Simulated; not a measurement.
**Al₄Ni and its competing phases**

Computed with an electronic-structure code, DFT PBE, scalar-relativistic, plane waves, PAW. Settings: cutoff 420 eV, Γ-centred meshes spaced at most about 0.3 Å⁻¹, and about 0.25 Å⁻¹ or finer for metals (2π included), Gaussian smearing. No spin polarisation.

The zero of energy is the elements' standard structures at the same level; no fitted shifts are applied.

Temperature and zero-point effects are left out.

The competitors are the elements and 7 reference phases of this chemical system (from databases or known types: Al3Ni, Al3Ni2, Al3Ni5, Al4Ni3, AlNi, AlNi2, AlNi3), relaxed at the same level; other known phases may be missing.

The candidate was reached from: Al and Ni ordered on bcc sites, changed on relaxing.

```xyz
5
Lattice="-3.9116 3.9116 1.3020 3.9116 -3.9116 1.3020 3.9116 3.9116 -1.3020" Properties=species:S:1:pos:R:3 pbc="T T T"
Al    5.6854    0.0000    0.0000
Al    2.1378    0.0000    0.0000
Al    0.0000    2.1378    0.0000
Al    0.0000    5.6854    0.0000
Ni    0.0000    0.0000    1.3020
```

Task: Where does it stand against these competitors?

Result: Not stable. Its formation energy is -0.200 eV/atom. The lowest competing mixture at this composition is this:

```csv
phase,space group,source,share of atoms,ΔE_f (eV/atom)
Al,-,element,0.2000,0.000
Al3Ni,Pnma (No. 62),Materials Project,0.8000,-0.406
```

The mixture lies at -0.325 eV/atom, and the candidate lies 125 meV/atom above it (126 meV/atom from unrounded values). The candidate matches no cell in the subsets of the Crystallography Open Database and the Materials Project at hand. It is metastable at best. Whether it is a true minimum wasn't tested by phonons.
